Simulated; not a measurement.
Question: Each is relaxed and computed with PBEsol in a plane-wave PAW code. Which is the only metal?
A) CdWO4, P2/c (Cd on 2f, W on 2e, O on 4g, O on 4g)
B) Sr2CaWO6, I4/m (Pearson symbol tI20)
C) CsLiWO4, I-4 (Cs on 2a, Li on 2c, W on 2b, O on 8g)
D) W2C, P-31m (W on 6k, C on 1a, C on 2d)

Answer: D, W2C, P-31m (W on 6k, C on 1a, C on 2d). W2C: metal; Sr2CaWO6: gap 3.05 eV (indirect); CdWO4: gap 2.92 eV (indirect); CsLiWO4: gap 4.85 eV (direct). Standing as an ambient phase not checked: W2C, P-31m (W on 6k, C on 1a, C on 2d); Sr2CaWO6, I4/m (Pearson symbol tI20); CdWO4, P2/c (Cd on 2f, W on 2e, O on 4g, O on 4g); CsLiWO4, I-4 (Cs on 2a, Li on 2c, W on 2b, O on 8g). All cells were relaxed under the symmetry of their starts (and spin orders); stability against distortions was not tested throughout. Rows with no word on spin ran without spin polarisation. Scalar-relativistic: spin–orbit coupling is off unless named, which matters more the heavier the elements.

Potentials: the later of the program's two PAW sets.
